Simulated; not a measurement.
A plane-wave DFT run (scalar-relativistic PAW potentials unless the input names others): input and command.

```yaml
crystal:
  lattice:
    - [3.7744889768, 0.0, 0.0]
    - [-1.8872444884, 3.2688033402, 0.0]
    - [0.0, 0.0, 6.25163561]
  atoms:
    - { symbol: Si, position: [0.6666666667, 0.3333333333, 0.8740709138] }
    - { symbol: Si, position: [0.3333333333, 0.6666666667, 0.3740709138] }
    - { symbol: Ge, position: [0.6666666667, 0.3333333333, 0.5009280862] }
    - { symbol: Ge, position: [0.3333333333, 0.6666666667, 0.0009280862] }
basis:
  ecutwfc: 420
kpoints:
  mp_grid: { grid: [12, 12, 6] }
hamiltonian:
  xc: pbe
scf:
  occupations: { method: gaussian, width: 0.02 }
  convergence: { dr2_threshold: 1.0e-16 }
  max_iter: 50
output:
  forces: true
  eigenvalues: true
  stress: true
```

```bash
dft run input.yaml --threads 1 --pin off --max-ram 2560MiB --backend cpu --events-out ev --progress --plain --runs-dir out
```

Abridged log:
```
Pseudopotentials: kind: paw
Pseudopotential: Si, paw, valence charge 4, recommended cutoff 420 eV (normal)
Pseudopotential: Ge, paw, valence charge 14, recommended cutoff 420 eV (normal)
Functional definition: PBE
Crystal: 4 atoms, lattice volume = 77.133 Å³
Basis set: ecut = 420 eV, 1521 PW (Γ), exchange–correlation on 54×54×90 points (8 copies of the dense FFT grid, shifted against one another)
Bands: 22, of which v1, the nominal top of the filled ones, is band 18 counted from 1 (17 counted from 0)
Symmetry: 12 space group operations
Space group: P63mc (ITA 186), of the structure as read, at distance tolerance 4.3e-5 Å
k-points: 76 of 864 (time reversal used)
Initial density: superposition of atomic densities (neutral atoms: chi_scale 0, normalization atom), corrected by the library's trained network
Initial wavefunctions: pseudopotential atomic-orbital guess
Functional: x = pbe(κ = 0.804, μ = 0.21951497), c = pbe(β = 0.06672455)
SCF iter   1: F=—  HF=-9861.063289 eV  |F-HF|=—  |Δ(HF+E_count)|=         —  Δρ=1.32e-3  dr2=1.87e-3  ethr=1.77e-3  ⟨swp⟩=6.3  Hψ=8196  notcnv=0
SCF iter   2: F=—  HF=-9861.061942 eV  |F-HF|=—  |Δ(HF+E_count)|=   1.35e-3  Δρ=9.77e-4  dr2=6.38e-4  ethr=5.20e-6  ⟨swp⟩=2.0  Hψ=3869  notcnv=0
SCF iter   3: F=—  HF=-9861.062064 eV  |F-HF|=—  |Δ(HF+E_count)|=   1.21e-4  Δρ=3.32e-4  dr2=1.00e-4  ethr=1.77e-6  ⟨swp⟩=2.0  Hψ=3178  notcnv=0
SCF iter   4: F=—  HF=-9861.062037 eV  |F-HF|=—  |Δ(HF+E_count)|=   2.71e-5  Δρ=1.48e-4  dr2=1.59e-5  ethr=2.78e-7  ⟨swp⟩=2.0  Hψ=3036  notcnv=0
SCF iter   5: F=—  HF=-9861.062038 eV  |F-HF|=—  |Δ(HF+E_count)|=   1.60e-6  Δρ=4.68e-5  dr2=1.87e-6  ethr=4.41e-8  ⟨swp⟩=2.0  Hψ=3011  notcnv=0
SCF iter   6: F=—  HF=-9861.062042 eV  |F-HF|=—  |Δ(HF+E_count)|=   3.20e-6  Δρ=6.22e-6  dr2=1.84e-8  ethr=5.19e-9  ⟨swp⟩=2.0  Hψ=2276  notcnv=0
SCF iter   7: F=—  HF=-9861.062042 eV  |F-HF|=—  |Δ(HF+E_count)|=   3.45e-8  Δρ=1.40e-6  dr2=7.85e-10  ethr=5.12e-11  ⟨swp⟩=2.0  Hψ=3037  notcnv=0
SCF iter   8: F=—  HF=-9861.062042 eV  |F-HF|=—  |Δ(HF+E_count)|=  8.17e-10  Δρ=3.89e-7  dr2=5.47e-11  ethr=2.18e-12  ⟨swp⟩=2.0  Hψ=2260  notcnv=0
SCF iter   9: F=—  HF=-9861.062042 eV  |F-HF|=—  |Δ(HF+E_count)|=  3.64e-11  Δρ=9.16e-8  dr2=2.95e-12  ethr=1.52e-13 (applied; sched 1.00e-12)  ⟨swp⟩=2.0  Hψ=2905  notcnv=0
SCF iter  10: F=—  HF=-9861.062042 eV  |F-HF|=—  |Δ(HF+E_count)|=    0.00e0  Δρ=3.91e-9  dr2=1.20e-14  ethr=8.19e-15 (applied; sched 1.00e-12)  ⟨swp⟩=2.0  Hψ=2923  notcnv=0
SCF iter  11: F=—  HF=-9861.062042 eV  |F-HF|=—  |Δ(HF+E_count)|=  1.82e-12  Δρ=7.81e-10  dr2=4.68e-16  ethr=3.35e-17 (applied; sched 1.00e-12)  ⟨swp⟩=2.0  Hψ=3044  notcnv=0
SCF iter  12: F=-9861.062042 eV  HF=-9861.062042 eV  |F-HF|=1.82e-12  |Δ(HF+E_count)|=    0.00e0  Δρ=1.36e-10  dr2=1.65e-17  ethr=1.00e-12  ⟨swp⟩=2.0  Hψ=3344  notcnv=0
SCF 1 converged in 12 iterations: F = -9861.062042 eV  dr2 = 1.65e-17
SCF converged after 12 iterations
Free energy (F): -9861.062042 eV
Harris-Foulkes:  -9861.062042 eV  (|F-HF|=1.82e-12)
Internal energy: -9861.062042 eV  (E = F + TS)
E sigma→0 (E₀):  -9861.062042 eV
Fermi energy:    9.143039 eV
--- Forces (eV/Å), atoms counted from 1 ---
  atom   1  Si     0.00000000     0.00000000    -0.00258964
  atom   2  Si     0.00000000     0.00000000    -0.00258964
  atom   3  Ge     0.00000000     0.00000000     0.00258982
  atom   4  Ge     0.00000000     0.00000000     0.00258982
--- Stress (GPa, compression-positive) ---
       12.665605       0.000000       0.000000
        0.000000      12.665605       0.000000
        0.000000       0.000000      12.594183
  P = ⅓ Tr σ = 12.6418 GPa (126.418 kbar)
```

One setting here is needlessly strict: a threshold far tighter than needed (scf.convergence.dr2_threshold: not typed → 1e-16). It leaves the result as it was and can only cost iterations: the run converged in 12 SCF iterations with an energy at zero smearing within 0.01 meV/atom of the reference's, pressure 12.64 GPa, largest force 0.003 eV/Å, gap on the mesh 0.27 eV. A reference run on usual settings, whose relaxation ended at this geometry, converged, and the end of its own relaxation has pressure 12.64 GPa, largest force 0.003 eV/Å, gap on the mesh 0.27 eV (its cell was held, or driven to that pressure on purpose).

The run took 4.6 s on 1 thread of AMD EPYC 9R45 96-Core Processor (Zen 5), on a shared host, peak memory 0.43 GiB.